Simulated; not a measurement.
B:
```yaml
crystal:
  lattice:
    - [1.44904, -4.19198, 0.00000]
    - [1.44904, 4.19198, 0.00000]
    - [0.00000, 0.00000, 26.00000]
  atoms:
    - { symbol: B, position: [0.79494, 0.20506, 0.50000] }
    - { symbol: B, position: [0.59620, 0.40380, 0.50000] }
    - { symbol: B, position: [0.40380, 0.59620, 0.50000] }
    - { symbol: B, position: [0.20506, 0.79494, 0.50000] }
```
The layer is periodic in x and y and isolated along z.

Relaxed with r²SCAN+D4.

**Question.** All from DFT-r²SCAN+D4 with PAW potentials, unless another level is named. Give the electronic character.

**Answer.** metallic.

**Question.** Predict the work function.

**Answer.** 4.82 eV.

Space group Cmmm (χ3 borophene-type). The layer was typed in or built on a layer type; whether it exists free-standing was not checked. It is flat by the symmetry kept. The cell was relaxed with r²SCAN+D4 under the symmetry of its start; its stability against distortions is not shown here.

Potentials: the later of the program's two PAW sets.
